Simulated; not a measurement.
MgCu3H:
```xyz
5
Lattice="3.7798 0.0000 0.0000 0.0000 3.7798 0.0000 0.0000 0.0000 3.7798" Properties=species:S:1:pos:R:3 pbc="T T T"
Mg     0.0000     0.0000     0.0000
Cu     1.8899     1.8899     0.0000
Cu     1.8899     0.0000     1.8899
Cu     0.0000     1.8899     1.8899
H      1.8899     1.8899     1.8899
```

Relaxed with PBEsol.

Task: Decompose the optical modes at the zone centre into irreducible representations, and say which are infrared and Raman allowed.

Result: Point group m-3m: Γ_opt = 3T1u + T2u. Infrared: T1u. Raman: none.

Task: Assign frequencies (DFPT, plane-wave PAW PBEsol).

Result: T1u 136, T2u 148, T1u 286, T1u 426 cm⁻¹.

Space group Pm-3m (anti-perovskite). The start of the workflow was typed in or built on a structure type; neither database checked (COD, Materials Project) lists it. Its standing as an ambient phase is unchecked. The cell was relaxed with PBEsol under the symmetry of its start; whether a distortion lowers the energy is not shown. The run is not spin-polarised. As this level gives no gap, phonon frequencies hold no LO–TO term and depend on the k-mesh and smearing (Fermi–Dirac, 0.1 eV here).

Potentials: the earlier of the program's two PAW sets. The files were generated under PBE; for other functionals the program regenerates the frozen cores, and for LDA and PBEsol the local potential too.
